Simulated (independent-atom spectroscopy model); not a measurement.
**X-ray reflectivity of GaAs / GaN**

Model calculation of the specular X-ray reflectivity by Parratt recursion with Névot-Croce roughness and Henke factors; no beam divergence or background; θ is the grazing angle of incidence, not 2θ. Photon energy 17479.3 eV; layers from the top.

```
layer  density (g/cm³)  thickness (nm)  roughness of its top (nm)
 GaAs              4.6            4.04                       0.43
  GaN             6.15       substrate                       0.59
```

```tsv
θ (°)	log₁₀ R
0.1	-0.04
0.15	-0.14
0.2	-1.66
0.25	-2.57
0.3	-2.98
0.35	-3.03
0.4	-3.09
0.45	-3.21
0.5	-3.39
0.55	-3.62
0.6	-3.90
0.65	-4.23
0.7	-4.57
0.75	-4.84
0.8	-4.96
0.85	-5.00
0.9	-5.06
0.95	-5.15
1	-5.29
1.05	-5.48
1.1	-5.70
1.15	-5.94
1.2	-6.17
1.25	-6.36
1.3	-6.50
1.35	-6.62
1.4	-6.74
1.45	-6.88
1.5	-7.05
1.55	-7.23
1.6	-7.43
1.65	-7.64
1.7	-7.83
1.75	-8.02
1.8	-8.20
1.85	-8.38
1.9	-8.55
1.95	-8.74
2	-8.93
```

The reflectivity stays below one half from 0.2° on. Away from its ends the grid shows no minima deeper than 0.02 in log₁₀ R, and log₁₀ R is -8.9 at 2°.
